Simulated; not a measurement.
Input file for the program:

Input:
```yaml
crystal:
  lattice:
    - [3.335, -2.24, 0.0]
    - [3.335, 2.24, 0.0]
    - [0.0, 0.0, 8.72]
  atoms:
    - { symbol: Br, position: [0.635, 0.365, 0.39] }
    - { symbol: Br, position: [0.865, 0.135, 0.89] }
    - { symbol: Br, position: [0.135, 0.865, 0.11] }
    - { symbol: Br, position: [0.365, 0.635, 0.61] }
kpoints:
  mp_grid: { grid: [7, 7, 3] }
basis: { xc_grid: 2 }
hamiltonian:
  xc: lda
  pseudopotentials: { kind: paw }
scf:
  occupations: { method: gaussian, width: 0.05 }
relax:
  f_tol: 0.02
  max_steps: 150
  cell: {}
output: { eigenvalues: true }
```

Output (shortened):

```
Pseudopotential: Br, paw, valence charge 7
Functional definition: SPW92
Crystal: 4 atoms, lattice volume = 130.284 Å³
Basis set: ecut = 420 eV, 2565 PW (Γ), exchange–correlation on 54×54×120 points (8 copies of the dense FFT grid, shifted against one another)
Bands: 18, of which v1, the nominal top of the filled ones, is band 14 counted from 1 (13 counted from 0)
Symmetry: 8 space group operations
Space group: Cmce (ITA 64), of the structure as read, at distance tolerance 5.1e-5 Å
k-points: 32 of 147
SCF 1 converged in 6 iterations: F = -10774.988995 eV  dr2 = 1.29e-8
relax step   1: F+E_penalty+E_count = -10774.98899538 eV  Δ(F+E_penalty+E_count) = +0.000e0 eV  max|allowed force component| = 9.155e-1 eV/Å  Δτ_max = 0.0000 Å  P = -0.452 GPa  Ω = 130.284 Å³  (6 SCF iters, dr2 threshold 1.00e-7 eV, accepted)
Crystal: 4 atoms, lattice volume = 117.426 Å³
Basis set: ecut = 420 eV, 2291 PW (Γ), exchange–correlation on 54×54×120 points (8 copies of the dense FFT grid, shifted against one another)
SCF 2 converged in 6 iterations: F = -10775.257899 eV  dr2 = 7.68e-9
relax step   2: F+E_penalty+E_count = -10775.25789899 eV  Δ(F+E_penalty+E_count) = -2.689e-1 eV  max|allowed force component| = 3.630e-1 eV/Å  Δτ_max = 0.0879 Å  P = +0.004 GPa  Ω = 117.426 Å³  energy of the carried Pulay correction = +2.236e-3 eV  (6 SCF …
Crystal: 4 atoms, lattice volume = 109.279 Å³
Basis set: ecut = 420 eV, 2159 PW (Γ), exchange–correlation on 54×54×120 points (8 copies of the dense FFT grid, shifted against one another)
SCF 3 converged in 6 iterations: F = -10775.346732 eV  dr2 = 2.08e-9
relax step   3: F+E_penalty+E_count = -10775.34673199 eV  Δ(F+E_penalty+E_count) = -8.883e-2 eV  max|allowed force component| = 2.045e-1 eV/Å  Δτ_max = 0.0674 Å  P = +0.820 GPa  Ω = 109.279 Å³  energy of the carried Pulay correction = +3.777e-3 eV  (6 SCF …
Crystal: 4 atoms, lattice volume = 113.855 Å³
Basis set: ecut = 420 eV, 2237 PW (Γ), exchange–correlation on 54×54×120 points (8 copies of the dense FFT grid, shifted against one another)
SCF 4 converged in 6 iterations: F = -10775.121269 eV  dr2 = 8.34e-9
relax step   4: F+E_penalty+E_count = -10775.12126910 eV  Δ(F+E_penalty+E_count) = +2.255e-1 eV  max|allowed force component| = 6.654e-1 eV/Å  Δτ_max = 0.1584 Å  P = -3.449 GPa  Ω = 113.855 Å³  energy of the carried Pulay correction = +2.899e-3 eV  (6 SCF …
Crystal: 4 atoms, lattice volume = 108.594 Å³
Basis set: ecut = 420 eV, 2143 PW (Γ), exchange–correlation on 54×54×120 points (8 copies of the dense FFT grid, shifted against one another)
SCF 5 converged in 8 iterations: F = -10775.370432 eV  dr2 = 4.18e-12
relax step   5: F+E_penalty+E_count = -10775.37043237 eV  Δ(F+E_penalty+E_count) = -2.370e-2 eV  max|allowed force component| = 4.293e-2 eV/Å  Δτ_max = 0.0549 Å  P = -0.003 GPa  Ω = 108.594 Å³  energy of the carried Pulay correction = +3.911e-3 eV  (8 SCF iters, accepted)
Crystal: 4 atoms, lattice volume = 109.162 Å³
Basis set: ecut = 420 eV, 2137 PW (Γ), exchange–correlation on 54×54×120 points (8 copies of the dense FFT grid, shifted against one another)
SCF 6 converged in 6 iterations: F = -10775.372647 eV  dr2 = 5.92e-10
relax step   6: F+E_penalty+E_count = -10775.37264702 eV  Δ(F+E_penalty+E_count) = -2.215e-3 eV  max|allowed force component| = 2.350e-2 eV/Å  Δτ_max = 0.0215 Å  P = -0.048 GPa  Ω = 109.162 Å³  energy of the carried Pulay correction = +3.800e-3 eV  (6 SCF …
Crystal: 4 atoms, lattice volume = 109.349 Å³
Basis set: ecut = 420 eV, 2149 PW (Γ), exchange–correlation on 54×54×120 points (8 copies of the dense FFT grid, shifted against one another)
SCF 7 converged in 6 iterations: F = -10775.373497 eV  dr2 = 2.96e-11
relax step   7: F+E_penalty+E_count = -10775.37349706 eV  Δ(F+E_penalty+E_count) = -8.500e-4 eV  max|allowed force component| = 1.154e-3 eV/Å  Δτ_max = 0.0054 Å  P = +0.064 GPa  Ω = 109.349 Å³  energy of the carried Pulay correction = +3.763e-3 eV  (6 SCF …
Crystal: 4 atoms, lattice volume = 109.776 Å³
Basis set: ecut = 420 eV, 2165 PW (Γ), exchange–correlation on 54×54×120 points (8 copies of the dense FFT grid, shifted against one another)
SCF 8 converged in 6 iterations: F = -10775.373570 eV  dr2 = 9.41e-12
relax step   8: F+E_penalty+E_count = -10775.37356962 eV  Δ(F+E_penalty+E_count) = -7.255e-5 eV  max|allowed force component| = 4.245e-3 eV/Å  Δτ_max = 0.0010 Å  P = +0.018 GPa  Ω = 109.776 Å³  energy of the carried Pulay correction = +3.680e-3 eV  (6 SCF …
Crystal: 4 atoms, lattice volume = 109.776 Å³
SCF 9 converged in 6 iterations: F = -10775.370234 eV  dr2 = 1.96e-13
relax step   9: F+E_penalty+E_count = -10775.37023416 eV  Δ(F+E_penalty+E_count) = +3.335e-3 eV  max|allowed force component| = 4.538e-3 eV/Å  Δτ_max = 0.0000 Å  P = +0.014 GPa  Ω = 109.776 Å³  stress off target by 3.31e-2 GPa  SCF on the basis re-selected at …
SCF converged after 6 iterations
Free energy (F): -10775.370234 eV
Harris-Foulkes:  -10775.370234 eV  (|F-HF|=3.64e-12)
Internal energy: -10775.370234 eV  (E = F + TS)
E sigma→0 (E₀):  -10775.370234 eV
Fermi energy:    4.171618 eV
--- Per-component energies (eV) ---
  E_band       = -67.181384
  E_kinetic    = 530.207833
  E_local      = -785.187200  (includes V_loc(G=0)·N_el)
  E_nonlocal   = 287.496156
  E_hartree    = 182.235809
  E_xc         = -1040.069203
  E_vxc        = -413.817226  (∫ρ·V_xc dr)
  E_paw        = -8644.557950  (= ΣΔE_a)
  E_vpaw       = -50.352563  (= ΣTr[D̂ρ^β])
  E_aug_tail   =  0.000000  (compensation charges beyond the density's cutoff)
  E_ewald      = -1306.321725
  E_core_change = 0.826045  (= ΣΔE_core)
  E_smearing   =  0.000000  (= −TS)
  E_closure    = 0.000000  (closes the sum)
  Σ components = -10775.370234   (vs F -10775.370234, Δ=0.00e0)
--- Forces (eV/Å), atoms counted from 1 ---
  atom   1  Br     0.00000000    -0.00066392    -0.00453840
  atom   2  Br     0.00000000     0.00066392    -0.00453840
  atom   3  Br     0.00000000    -0.00066392     0.00453840
  atom   4  Br     0.00000000     0.00066392     0.00453840
  max |Σ_I F_I| component: 1.39e-17 eV/Å
--- Stress (GPa, compression-positive) ---
        0.023351       0.000000       0.000000
        0.000000      -0.014360       0.000000
        0.000000       0.000000       0.033091
  P = ⅓ Tr σ = 0.0140 GPa (0.140 kbar)
--- Band table (eV; the first three rows and the last of 32) ---
  k-point 0: bands = ["-12.8593", "-11.9371", "-10.7680", "-9.0840", "-1.9937", "-0.0746", "1.4477", "1.5873", "1.8089", "1.8845", "2.3018", "2.7274", "3.1135", "3.6231", "4.9209", "5.9006", "9.3417", "9.7333"]
  k-point 1: bands = ["-12.7082", "-12.2954", "-10.2422", "-9.4520", "-1.5730", "-0.6640", "1.5220", "1.5842", "1.9011", "2.1337", "2.2972", "2.6306", "3.2870", "3.5279", "4.8968", "5.4064", "9.7119", "10.2089"]
  k-point 2: bands = ["-12.7501", "-11.8956", "-10.6861", "-9.1823", "-1.9760", "-0.3852", "0.6292", "0.8699", "1.6514", "2.0900", "2.6900", "2.9801", "3.2911", "3.4008", "4.7705", "5.6814", "9.9255", "10.3179"]
  k-point 31: bands = ["-12.2801", "-11.9355", "-10.0110", "-9.4146", "-1.5388", "-1.0459", "-0.7111", "-0.1941", "0.6924", "1.4802", "1.7937", "1.8232", "2.5699", "2.7479", "5.0633", "5.4266", "10.7377", "11.6266"]
--- Relaxed structure (8 steps of the walk, 7 accepted, 1 SCFs on fresh bases) ---
  F+E_penalty+E_count = -10775.37023416 eV   max|allowed force component| = 4.538e-3 eV/Å   (the final SCF, on the basis selected at the relaxed cell)
  cell:  # Å, volume = 109.7758 Å³
    - [3.3211234215874446, -1.9683066668142275, 0.0]
    - [3.3211234215874446, 1.9683066668142275, 0.0]
    - [0.0, 0.0, 8.396508779203824]
  atoms:
    - { symbol: Br, position: [0.6626460681552127, 0.33735393184478724, 0.3792042308533963] }
    - { symbol: Br, position: [0.8373539318447872, 0.16264606815521265, 0.8792042308533963] }
    - { symbol: Br, position: [0.16264606815521265, 0.8373539318447872, 0.1207957691466037] }
    - { symbol: Br, position: [0.33735393184478724, 0.6626460681552127, 0.6207957691466035] }
```

Cost: roughly 70 core-seconds on shared cores.

Symmetry was held in the LDA relaxation. The substance is a gas or liquid at ambient conditions; this is its low-temperature solid. A crystal of weakly bound units computed without a dispersion correction: the cell and the soft elastic constants depend strongly on that. Scalar-relativistic: spin–orbit coupling is off unless named, which matters more the heavier the elements.

Potentials: the later of the program's two PAW sets.

The program is a plane-wave DFT code.
